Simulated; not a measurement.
Clean, relaxed (100) surface of Zr, space group Im-3m (No. 229) (top face towards +c; atoms held fixed, by place in the list: 1, 2):

```yaml
crystal:
  lattice:
    - [3.52105, 0.00000, 0.00000]
    - [0.00000, 3.52105, 0.00000]
    - [0.00000, 0.00000, 24.04211]
  atoms:
    - { symbol: Zr, position: [0.50000, 0.50000, 0.35355] }
    - { symbol: Zr, position: [0.00000, 0.00000, 0.42677] }
    - { symbol: Zr, position: [0.50000, 0.50000, 0.49879] }
    - { symbol: Zr, position: [0.00000, 0.00000, 0.57105] }
    - { symbol: Zr, position: [0.50000, 0.50000, 0.64132] }
```

Computed with DFT PBEsol, scalar-relativistic, plane waves, PAW. Plane waves to 420 eV, a k mesh through Γ of 8×8×1 on the computed 5-atom cell and Gaussian smearing (0.10 eV); no spin polarisation. A dipole correction removes the field between periodic images along c.

CO is put at the top (Zr) at (0.50, 0.50) site, one adsorbate per 12.4 Å², and relaxed. The adsorption energy is E(slab + adsorbate) − E(slab) − E(free adsorbate, spin-polarised where open-shell). Heights count from the highest slab atom after relaxation. Bonded neighbours lie within 1.25 times the sum of covalent radii (1.35 for H) and, on that scale, within 12 % of the closest. With the adsorbate the cell is lengthened along c to keep the vacuum.

Problem. How strongly does it bind, and where does its anchoring atom end?

Solution. -1.24 eV; at (0.50, 0.50), 1 bonded neighbour (Zr).

Problem. How high does its anchoring atom sit over the highest slab atom, and what is the shortest contact with the surface?

Solution. 2.29 Å; C–Zr 2.29 Å.

Problem. The clean face has a work function of 3.31 eV. How does the adsorbate change it?

Solution. By +1.76 eV.

Problem. Does the adsorbate stay in one piece?

Solution. Yes.

Each end is the local minimum or symmetric point that its start leads to. This isn't the usual crystal structure of Zr. The slab is only 7.0 Å thick, so the energies aren't converged with thickness.

Wall-clock times, where recorded: PBEsol cell relaxation, 4.9 s on 2 threads of Intel Xeon Platinum 8488C (Sapphire Rapids); PBEsol relaxation (5 runs, 2 to 7 atoms), 42 s to 3.5 min each on one thread (processor not recorded). This isn't a like-for-like benchmark. Some hosts were shared, so the times are rough. The program was a development build.
